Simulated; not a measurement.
Input file for the program:

Input:
```yaml
crystal:
  lattice:
    - [3.0232703231, 0.0, 0.0]
    - [-1.5116351615, 2.6182289023, 0.0]
    - [0.0, 0.0, 41.0]
  periodic: [true, true, false]
  atoms:
    - { symbol: N, position: [0.3333333333, 0.6666666667, 0.4108269679] }
    - { symbol: Ge, position: [0.6666666667, 0.3333333333, 0.4268174437] }
    - { symbol: N, position: [0.6666666667, 0.3333333333, 0.4726149453] }
    - { symbol: Cr, position: [0.0, 0.0, 0.5] }
    - { symbol: N, position: [0.6666666667, 0.3333333333, 0.5273850547] }
    - { symbol: Ge, position: [0.6666666667, 0.3333333333, 0.5731825563] }
    - { symbol: N, position: [0.3333333333, 0.6666666667, 0.5891730321] }
kpoints:
  mp_grid: { grid: [18, 18, 1] }
basis: { xc_grid: 2 }
hamiltonian:
  xc: pbe
  pseudopotentials: { kind: paw }
scf:
  occupations: { method: gaussian, width: 0.005 }
relax:
  f_tol: 0.005
  max_steps: 150
output:
  eigenvalues: true
  stress: true
  write_potential: true
  volumetric_format: []
```

Output (shortened):

```
WARN output.stress: scf.convergence.dr2_threshold = 2.5e-8 eV (the default of a walk held to its f_tol) is looser than the 7e-10 eV advised for a printed …
Pseudopotential: N, paw, valence charge 5
Pseudopotential: Ge, paw, valence charge 14
Pseudopotential: Cr, paw, valence charge 14
Functional definition: PBE
Crystal: 7 atoms, lattice volume = 324.540 Å³
Basis set: ecut = 420 eV, 6197 PW (Γ), exchange–correlation on 48×48×576 points (8 copies of the dense FFT grid, shifted against one another)
Bands: 38, of which v1, the nominal top of the filled ones, is band 31 counted from 1 (30 counted from 0)
Symmetry: 12 space group operations
Space group: P-6m2 (ITA 187), of the structure as read, at distance tolerance 6.9e-5 Å
k-points: 37 of 324 (time reversal used)
SCF iter   1: F=—  HF=-13503.901548 eV  |F-HF|=—  |Δ(HF+E_count)|=         —  Δρ=4.09e-3  dr2=1.32e-1  ethr=1.77e-3  ⟨swp⟩=13.9  Hψ=9324  notcnv=0
preconditioner: auto → Resta (q_TF=auto, 2.071 Å⁻¹)
SCF iter   2: F=—  HF=-13503.941213 eV  |F-HF|=—  |Δ(HF+E_count)|=   3.97e-2  Δρ=1.04e-2  dr2=6.34e-1  ethr=2.13e-4  ⟨swp⟩=3.9  Hψ=3389  notcnv=0  defer=81  recentre
preconditioner: auto → LDOS
SCF iter   3: F=—  HF=-13503.889502 eV  |F-HF|=—  |Δ(HF+E_count)|=   5.17e-2  Δρ=2.03e-3  dr2=1.91e-2  ethr=2.13e-4  ⟨swp⟩=3.5  Hψ=2394  notcnv=0  defer=81
SCF iter   4: F=—  HF=-13503.892262 eV  |F-HF|=—  |Δ(HF+E_count)|=   2.76e-3  Δρ=8.13e-4  dr2=3.73e-3  ethr=3.07e-5  ⟨swp⟩=4.0  Hψ=3195  notcnv=0  defer=72
SCF iter   5: F=—  HF=-13503.891706 eV  |F-HF|=—  |Δ(HF+E_count)|=   5.56e-4  Δρ=3.32e-4  dr2=5.12e-4  ethr=6.02e-6  ⟨swp⟩=3.7  Hψ=2656  notcnv=0  defer=72
SCF iter   6: F=—  HF=-13503.891810 eV  |F-HF|=—  |Δ(HF+E_count)|=   1.04e-4  Δρ=1.59e-4  dr2=8.34e-5  ethr=8.25e-7  ⟨swp⟩=3.1  Hψ=2994  notcnv=0  defer=72
SCF iter   7: F=—  HF=-13503.891853 eV  |F-HF|=—  |Δ(HF+E_count)|=   4.31e-5  Δρ=4.04e-5  dr2=4.28e-6  ethr=1.35e-7  ⟨swp⟩=3.1  Hψ=2725  notcnv=0  defer=72
SCF iter   8: F=-13503.891858 eV  HF=-13503.891856 eV  |F-HF|=1.95e-6  |Δ(HF+E_count)|=   3.33e-6  Δρ=1.68e-5  dr2=5.43e-7  ethr=1.01e-9  ⟨swp⟩=27.1  Hψ=17345  notcnv=0
SCF 1 converged in 8 iterations: F = -13503.891858 eV  dr2 = 5.43e-7
relax step   1: F+E_penalty+E_count = -13503.89185832 eV  Δ(F+E_penalty+E_count) = +0.000e0 eV  max|allowed force component| = 3.930e-1 eV/Å  Δτ_max = 0.0000 Å  (8 SCF iters, dr2 threshold 6.25e-7 eV, accepted)
Crystal: 7 atoms, lattice volume = 324.540 Å³
iter 1 solved again at ethr=1.39e-5 eV; its pass at ethr=3.10e-3 eV (dr2=8.61e-3 eV) is discarded
SCF iter   1: F=—  HF=-13503.905069 eV  |F-HF|=—  |Δ(HF+E_count)|=         —  Δρ=1.75e-3  dr2=9.10e-3  ethr=1.39e-5  ⟨swp⟩=3.1  Hψ=4731  notcnv=0  defer=72
preconditioner: auto → LDOS
SCF iter   2: F=—  HF=-13503.902233 eV  |F-HF|=—  |Δ(HF+E_count)|=   2.84e-3  Δρ=5.90e-4  dr2=9.92e-4  ethr=1.39e-5  ⟨swp⟩=3.6  Hψ=2938  notcnv=0  defer=72
SCF iter   3: F=—  HF=-13503.902335 eV  |F-HF|=—  |Δ(HF+E_count)|=   1.02e-4  Δρ=1.22e-4  dr2=7.15e-5  ethr=1.60e-6  ⟨swp⟩=3.2  Hψ=2393  notcnv=0  defer=72
SCF iter   4: F=—  HF=-13503.902419 eV  |F-HF|=—  |Δ(HF+E_count)|=   8.40e-5  Δρ=2.07e-4  dr2=1.66e-4  ethr=1.56e-8  ⟨swp⟩=29.6  Hψ=20367  notcnv=0
SCF iter   5: F=—  HF=-13503.902403 eV  |F-HF|=—  |Δ(HF+E_count)|=   1.56e-5  Δρ=8.17e-5  dr2=2.70e-5  ethr=1.15e-7  ⟨swp⟩=2.0  Hψ=1437  notcnv=0
SCF iter   6: F=—  HF=-13503.902406 eV  |F-HF|=—  |Δ(HF+E_count)|=   2.79e-6  Δρ=4.42e-5  dr2=1.25e-5  ethr=1.56e-8  ⟨swp⟩=18.3  Hψ=16812  notcnv=0
SCF iter   7: F=-13503.902407 eV  HF=-13503.902406 eV  |F-HF|=1.65e-6  |Δ(HF+E_count)|=   4.19e-7  Δρ=2.03e-5  dr2=2.48e-6  ethr=1.56e-8  ⟨swp⟩=17.0  Hψ=14313  notcnv=0
SCF 2 converged in 7 iterations: F = -13503.902407 eV  dr2 = 2.48e-6
relax step   2: F+E_penalty+E_count = -13503.90240747 eV  Δ(F+E_penalty+E_count) = -1.055e-2 eV  max|allowed force component| = 2.031e-1 eV/Å  Δτ_max = 0.0230 Å  (7 SCF iters, dr2 threshold 9.65e-6 eV, accepted)
Crystal: 7 atoms, lattice volume = 324.540 Å³
SCF iter   1: F=—  HF=-13503.906496 eV  |F-HF|=—  |Δ(HF+E_count)|=         —  Δρ=1.04e-3  dr2=5.21e-3  ethr=3.92e-5  ⟨swp⟩=3.1  Hψ=2900  notcnv=0  defer=72
preconditioner: auto → LDOS
SCF iter   2: F=—  HF=-13503.904956 eV  |F-HF|=—  |Δ(HF+E_count)|=   1.54e-3  Δρ=4.76e-4  dr2=5.76e-4  ethr=8.41e-6  ⟨swp⟩=3.8  Hψ=3191  notcnv=0  defer=70
SCF iter   3: F=—  HF=-13503.905085 eV  |F-HF|=—  |Δ(HF+E_count)|=   1.29e-4  Δρ=1.44e-4  dr2=1.35e-4  ethr=9.29e-7  ⟨swp⟩=3.0  Hψ=2706  notcnv=0  defer=70
SCF iter   4: F=—  HF=-13503.905104 eV  |F-HF|=—  |Δ(HF+E_count)|=   1.90e-5  Δρ=1.16e-4  dr2=4.15e-5  ethr=2.19e-7  ⟨swp⟩=2.4  Hψ=2063  notcnv=0  defer=70
SCF iter   5: F=—  HF=-13503.905112 eV  |F-HF|=—  |Δ(HF+E_count)|=   7.48e-6  Δρ=6.18e-5  dr2=2.23e-5  ethr=6.69e-8  ⟨swp⟩=3.1  Hψ=2336  notcnv=0  defer=70
SCF iter   6: F=—  HF=-13503.905114 eV  |F-HF|=—  |Δ(HF+E_count)|=   1.90e-6  Δρ=2.35e-5  dr2=3.30e-6  ethr=3.59e-8  ⟨swp⟩=1.5  Hψ=1451  notcnv=0  defer=70
SCF iter   7: F=-13503.905120 eV  HF=-13503.905118 eV  |F-HF|=1.38e-6  |Δ(HF+E_count)|=   4.42e-6  Δρ=1.04e-5  dr2=4.39e-7  ethr=4.16e-9  ⟨swp⟩=25.8  Hψ=15825  notcnv=0
SCF 3 converged in 7 iterations: F = -13503.905120 eV  dr2 = 4.39e-7
relax step   3: F+E_penalty+E_count = -13503.90511952 eV  Δ(F+E_penalty+E_count) = -2.712e-3 eV  max|allowed force component| = 3.341e-2 eV/Å  Δτ_max = 0.0123 Å  (7 SCF iters, dr2 threshold 2.58e-6 eV, accepted)
Crystal: 7 atoms, lattice volume = 324.540 Å³
SCF iter   1: F=—  HF=-13503.905081 eV  |F-HF|=—  |Δ(HF+E_count)|=         —  Δρ=3.82e-4  dr2=3.92e-4  ethr=1.32e-5  ⟨swp⟩=2.5  Hψ=2696  notcnv=0  defer=70
preconditioner: auto → LDOS
SCF iter   2: F=—  HF=-13503.904998 eV  |F-HF|=—  |Δ(HF+E_count)|=   8.36e-5  Δρ=1.65e-4  dr2=9.03e-5  ethr=6.32e-7  ⟨swp⟩=3.2  Hψ=3070  notcnv=0  defer=70
SCF iter   3: F=—  HF=-13503.905038 eV  |F-HF|=—  |Δ(HF+E_count)|=   4.03e-5  Δρ=1.37e-4  dr2=8.88e-5  ethr=1.46e-7  ⟨swp⟩=3.0  Hψ=2463  notcnv=0  defer=70
SCF iter   4: F=—  HF=-13503.905035 eV  |F-HF|=—  |Δ(HF+E_count)|=   2.63e-6  Δρ=5.42e-5  dr2=1.83e-5  ethr=1.43e-7  ⟨swp⟩=1.7  Hψ=1382  notcnv=0  defer=70
SCF iter   5: F=—  HF=-13503.905155 eV  |F-HF|=—  |Δ(HF+E_count)|=   1.20e-4  Δρ=2.87e-5  dr2=5.52e-6  ethr=2.96e-8  ⟨swp⟩=2.1  Hψ=1813  notcnv=0  defer=70
SCF iter   6: F=—  HF=-13503.905158 eV  |F-HF|=—  |Δ(HF+E_count)|=   2.07e-6  Δρ=9.78e-6  dr2=3.34e-7  ethr=8.90e-9  ⟨swp⟩=2.4  Hψ=1831  notcnv=0  defer=70
SCF iter   7: F=-13503.905158 eV  HF=-13503.905158 eV  |F-HF|=1.24e-7  |Δ(HF+E_count)|=   5.63e-7  Δρ=2.02e-6  dr2=1.44e-8  ethr=1.13e-10  ⟨swp⟩=20.4  Hψ=14928  notcnv=0
SCF 4 converged in 7 iterations: F = -13503.905158 eV  dr2 = 1.44e-8
relax step   4: F+E_penalty+E_count = -13503.90515825 eV  Δ(F+E_penalty+E_count) = -3.872e-5 eV  max|allowed force component| = 1.700e-2 eV/Å  Δτ_max = 0.0038 Å  (7 SCF iters, accepted)
Crystal: 7 atoms, lattice volume = 324.540 Å³
SCF iter   1: F=—  HF=-13503.905070 eV  |F-HF|=—  |Δ(HF+E_count)|=         —  Δρ=1.70e-4  dr2=6.80e-5  ethr=1.31e-6  ⟨swp⟩=2.5  Hψ=2849  notcnv=0  defer=70
preconditioner: auto → LDOS
SCF iter   2: F=—  HF=-13503.905062 eV  |F-HF|=—  |Δ(HF+E_count)|=   8.66e-6  Δρ=6.87e-5  dr2=1.71e-5  ethr=1.10e-7  ⟨swp⟩=3.8  Hψ=3449  notcnv=0  defer=70
SCF iter   3: F=—  HF=-13503.905186 eV  |F-HF|=—  |Δ(HF+E_count)|=   1.24e-4  Δρ=5.52e-5  dr2=1.43e-5  ethr=2.76e-8  ⟨swp⟩=3.2  Hψ=2510  notcnv=0  defer=70
SCF iter   4: F=—  HF=-13503.905187 eV  |F-HF|=—  |Δ(HF+E_count)|=   1.41e-6  Δρ=2.46e-5  dr2=3.50e-6  ethr=2.30e-8  ⟨swp⟩=1.4  Hψ=1445  notcnv=0  defer=70
SCF iter   5: F=—  HF=-13503.905188 eV  |F-HF|=—  |Δ(HF+E_count)|=   1.21e-6  Δρ=1.37e-5  dr2=1.21e-6  ethr=5.65e-9  ⟨swp⟩=1.9  Hψ=1645  notcnv=0  defer=70
SCF iter   6: F=—  HF=-13503.905189 eV  |F-HF|=—  |Δ(HF+E_count)|=   8.03e-7  Δρ=4.54e-6  dr2=7.67e-8  ethr=1.96e-9  ⟨swp⟩=2.2  Hψ=1813  notcnv=0  defer=70
SCF iter   7: F=-13503.905189 eV  HF=-13503.905189 eV  |F-HF|=7.29e-8  |Δ(HF+E_count)|=   1.22e-7  Δρ=1.09e-6  dr2=3.79e-9  ethr=4.03e-11  ⟨swp⟩=20.6  Hψ=13257  notcnv=0
SCF 5 converged in 7 iterations: F = -13503.905189 eV  dr2 = 3.79e-9
relax step   5: F+E_penalty+E_count = -13503.90518930 eV  Δ(F+E_penalty+E_count) = -3.105e-5 eV  max|allowed force component| = 2.855e-4 eV/Å  Δτ_max = 0.0018 Å  (7 SCF iters, accepted)
WARN: The output density's exchange-correlation potential varies sharply where the density is thin …
the relaxation is at rest under the 12 symmetry operations that the run kept from its start: a minimum is not shown …
SCF converged after 7 iterations
Free energy (F): -13503.905189 eV
Harris-Foulkes:  -13503.905189 eV  (|F-HF|=7.29e-8)
Internal energy: -13503.905134 eV  (E = F + TS)
E sigma→0 (E₀):  -13503.905162 eV
Entropy (-TS):   -0.000056 eV (-0.008 meV/atom)
Fermi energy:    -5.649131 eV
--- Per-component energies (eV) ---
  E_band       = -1499.711163
  E_kinetic    = 1080.004960
  E_local      = -327540.655141  (includes V_loc(G=0)·N_el)
  E_nonlocal   = 1105.103274
  E_hartree    = 162707.020337
  E_xc         = -528.141157
  E_vxc        = -609.304837  (∫ρ·V_xc dr)
  E_paw        = -5748.080949  (= ΣΔE_a)
  E_vpaw       = -948.887028  (= ΣTr[D̂ρ^β])
  E_aug_tail   = 0.001117  (compensation charges beyond the density's cutoff)
  E_ewald      = 155420.842424
  E_smearing   = -0.000056  (= −TS)
  E_closure    = 0.000000  (closes the sum)
  Σ components = -13503.905189   (vs F -13503.905189, Δ=0.00e0)
  [band-id]    e_kinetic+e_local+e_nonlocal+2·e_hartree+e_vxc+e_vpaw+e_augmentation_tail = -1499.696980   (vs E_band -1499.711163, Δ=1.42e-2)
--- Forces (eV/Å), atoms counted from 1 ---
  atom   1  N      0.00000000     0.00000000     0.00022382
  atom   2  Ge     0.00000000     0.00000000    -0.00001774
  atom   3  N      0.00000000     0.00000000    -0.00028551
  atom   4  Cr     0.00000000     0.00000000     0.00000000
  atom   5  N      0.00000000     0.00000000     0.00028551
  atom   6  Ge     0.00000000     0.00000000     0.00001774
  atom   7  N      0.00000000     0.00000000    -0.00022382
  max |Σ_I F_I| component: 2.36e-16 eV/Å
--- 2D stress c σ (N/m, compression-positive) ---
       -9.902243       0.000000       0.000000
        0.000000      -9.902243       0.000000
        0.000000       0.000000       0.000000
  P = ½ c Tr σ = -9.9022 N/m
--- Band table (eV; the first three rows and the last of 37) ---
  k-point 0: bands = ["-78.1470", "-49.4762", "-49.4762", "-49.2942", "-30.9502", "-30.9494", "-30.9247", "-30.9247", "-30.9247", "-30.9247", "-30.7561", "-30.7561", "-30.7561", "-30.7561", "-23.9722", "-23.8831", "-21.4900", "-19.9294", "-13.8639", …
  k-point 1: bands = ["-78.1466", "-49.4805", "-49.4772", "-49.2935", "-30.9534", "-30.9528", "-30.9214", "-30.9214", "-30.9208", "-30.9207", "-30.7578", "-30.7578", "-30.7564", "-30.7564", "-23.9221", "-23.8330", "-21.4572", "-19.9121", "-13.8322", …
  k-point 2: bands = ["-78.1452", "-49.4929", "-49.4801", "-49.2914", "-30.9617", "-30.9613", "-30.9119", "-30.9119", "-30.9107", "-30.9104", "-30.7626", "-30.7626", "-30.7569", "-30.7569", "-23.7726", "-23.6835", "-21.3622", "-19.8627", "-13.7456", …
  k-point 36: bands = ["-78.1296", "-49.5846", "-49.5641", "-49.2669", "-30.9960", "-30.9960", "-30.8495", "-30.8495", "-30.8291", "-30.8290", "-30.7843", "-30.7843", "-30.7821", "-30.7821", "-20.6225", "-20.6223", "-20.5766", "-19.6801", "-15.3160", …
--- Relaxed structure (5 steps of the walk, 5 accepted, 0 SCFs on fresh bases) ---
  F+E_penalty+E_count = -13503.90518930 eV   max|allowed force component| = 2.855e-4 eV/Å
  cell:  # Å, volume = 324.5402 Å³
    - [3.0232703230929636, -2.8867515366469403e-11, 0.0]
    - [-1.5116351615214818, 2.6182289023205274, 0.0]
    - [0.0, 0.0, 41.0]
  atoms:
    - { symbol: N, position: [0.33333333333333326, 0.6666666666666666, 0.41173708088057026] }
    - { symbol: Ge, position: [0.6666666666666667, 0.33333333333333326, 0.42692689286186897] }
    - { symbol: N, position: [0.6666666666666667, 0.33333333333333326, 0.47279092608449846] }
    - { symbol: Cr, position: [-5.2867763078234667e-17, -4.758098676895717e-17, 0.5] }
    - { symbol: N, position: [0.6666666666666667, 0.33333333333333326, 0.5272090739155015] }
    - { symbol: Ge, position: [0.6666666666666667, 0.33333333333333326, 0.5730731071381312] }
    - { symbol: N, position: [0.33333333333333326, 0.6666666666666666, 0.5882629191194299] }
```

Cost: very roughly 5 core-minutes on shared cores.

This run is a variant of the relaxed cell: strain +2 % along x, +2 % along y, atoms relaxed.

The layer was typed in or built on a layer type; whether it exists free-standing was not checked. The strained cell keeps its size and symmetry. The run is not spin-polarised: no magnetic state of the chromium was tried, so a lower magnetic one is not ruled out.

Potentials: the later of the program's two PAW sets.

The program is a plane-wave DFT code.
